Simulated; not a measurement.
Input:

Relaxed hypothetical Pt (diamond):

```xyz
4
Lattice="0.0000 5.6883 5.6883 2.8441 2.8441 5.6883 2.8441 2.8441 0.0000" Properties=species:S:1:pos:R:3 pbc="T T T"
Pt     1.4221     1.4221     1.4221
Pt     1.4221     4.2662     4.2662
Pt     0.0000     0.0000     0.0000
Pt     2.8441     5.6883     2.8441
```

The atoms move by Q₁u₁ + Q₂u₂, where u₁ and u₂ are phonon patterns at X = (0.5, 0.5, 0.0) with harmonic wavenumbers 32i cm⁻¹ and 32i cm⁻¹; the cell is fixed. The undisplaced cell, held in its symmetry, isn't the lowest point of the map. (q is in reciprocal vectors of the primitive cell; the cell shown is doubled to hold the pattern.)

```csv
atom,u₁,u₂
Pt1,"(-1.000, 0.000, 0.000)","(0.000, -1.000, 0.000)"
Pt2,"(1.000, 0.000, 0.000)","(0.000, 1.000, 0.000)"
Pt3,"(0.000, -1.000, 0.000)","(-1.000, 0.000, 0.000)"
Pt4,"(0.000, 1.000, 0.000)","(1.000, 0.000, 0.000)"
```

Calculation: PBEsol (plane waves to 420 eV, PAW, scalar-relativistic). k mesh 11×11×11 (Γ-centred), Fermi-Dirac smearing 0.05 eV. E stands for the smeared free energy. With partly filled bands, energies and forces of such displacements shift with the k mesh and the smearing. Pt is run without spin polarisation. Pt was placed on the diamond prototype; in this space group it isn't among the measured cells at hand, so it is a hypothetical phase, unless it forms under other conditions; the measured ambient cells at hand have space group No. 225. Pt was relaxed with its symmetry unable to fall. Spin-orbit coupling is left out, though Pt is heavy. The zero of ΔE is the undisplaced structure. Axes are in Å.

The scan covers Q₁ from -0.594 to 0.594 Å in 7 points and Q₂ from -0.594 to 0.594 Å in 7 points.

Question: Does the lowest grid point lie on an axis (one mode alone) or off the axes (both modes)?

Answer: On the axes, either mode alone.

Question: Which grid point, or set of equal points, is the lowest, and at what ΔE?

Answer: Q₁ = 0.000 Å, Q₂ = -0.594 Å; Q₁ = -0.594 Å, Q₂ = 0.000 Å; Q₁ = 0.594 Å, Q₂ = 0.000 Å; Q₁ = 0.000 Å, Q₂ = 0.594 Å (-399 meV/cell). These points lie at the edge of the scan, and the forces there still push the atoms outwards, so the energy falls further beyond the range and this isn't the depth of the minimum.

(For displaced atoms, the force is minus the slope of the energy, and its curvature is a force constant, which sets phonon frequencies.)
